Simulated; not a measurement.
**Pressure against volume in MnSiO**

The cell was found from a structure generator's guess, not taken from experiment.

These are results of DFT PBE, scalar-relativistic, plane waves, PAW, not measurements. Plane waves to 420 eV, a 12×12×4 mesh through Γ for the 6-atom cell and 0.10 eV Gaussian smearing; collinear spin.

Space group P6_3mc (No. 186). a = 3.005 Å, b = 3.005 Å, c = 9.086 Å, α = 90.00°, β = 90.00°, γ = 120.00°
```tsv
atom	site	symmetry	x	y	z
Mn	2a	3m.	0.0000	0.0000	0.9863
Si	2b	3m.	0.3333	0.6667	0.1624
O	2b	3m.	0.3333	0.6667	0.3454
```

The cell was set to several volumes, with shape and atoms relaxed at each where symmetry leaves them free. Pressure is positive in compression, and energies count from the lowest row. No row has a gap on its mesh.

| row | V (Å³/atom) | P (GPa) | ΔE (meV/atom) | largest moment (μB) |
| --- | --- | --- | --- | --- |
| 1 | 10.420 | 19.84 | 78.6 | 2.65 |
| 2 | 10.775 | 13.64 | 41.7 | 2.68 |
| 3 | 11.131 | ? | ? | ? |
| 4 | 11.486 | 3.83 | 4.1 | 2.75 |
| 5 | 11.841 | 0.01 | 0.0 | 2.78 |
| 6 | 12.196 | -3.21 | 3.7 | 2.81 |
| 7 | 12.552 | -5.86 | 13.8 | 2.85 |
| 8 | 13.025 | -8.69 | 35.4 | 2.90 |

Task: Find B = −V·ΔP/ΔV from rows 4 and 6 and from rows 1 and 2, and from the two its slope B′ and its value B0 at zero pressure.

Result: Rows 4 and 6 give −(11.486 + 12.196)/2 × (-3.21 − (3.83))/(12.196 − 11.486) = 117.4 GPa at a mean pressure of 0.31 GPa. Rows 1 and 2 give −(10.420 + 10.775)/2 × (13.64 − (19.84))/(10.775 − 10.420) = 185.1 GPa at a mean pressure of 16.74 GPa. So B′ = (185.1 − 117.4)/(16.74 − (0.31)) = 4.12 and B0 = 117.4 − 4.12 × (0.31) = 116.1 GPa. A third-order Birch–Murnaghan fit to all the energies gives B0 = 115.3 GPa and B′ = 4.7.

Task: Estimate the pressure and energy of row 3.

Result: From row 5, V0 = 11.841 × (1 + (0.01)/116.1) = 11.842 Å³/atom. Murnaghan's form P = (B0/B′)·[(V0/V)^B′ − 1] gives (116.1/4.12) × [(11.842/11.131)^4.12 − 1] = 8.19 GPa; the computed pressure is 8.34 GPa, so the estimate is off by -0.15 GPa. The work of compression from row 4, with the mean of the two pressures, gives ΔE = 4.1 + (8.19 + 3.83)/2 × (11.486 − 11.131)/160.2 × 1000 = 17.4 meV/atom (1 eV/Å³ = 160.2 GPa); the computed value is 17.5 meV/atom. Its largest moment is 2.71 μB.

No Hubbard U is applied to the 3d shell of Mn. Another magnetic order may lie lower. All volumes keep the k mesh of the relaxed cell. A structure relaxed within its symmetry needn't be a true minimum.

Run times: 9 of the runs behind this (inputs of 6 atoms; 1 unconverged or failed) lasted 1.8 to 2.6 min of wall time each (median 2.2 min), on one thread of Intel Xeon at 2.7 GHz. Among them: PBE cell relaxation, 1.9 min; PBE fixed-volume relaxation (7 runs), 1.8 to 2.6 min each. Launch command: `dft run input.yaml --threads 1 --pin off --max-ram 2560MiB --backend cpu --events-out ev --progress --plain --runs-dir out`. This isn't a like-for-like benchmark. The hosts were shared with other jobs. The program was a development build.
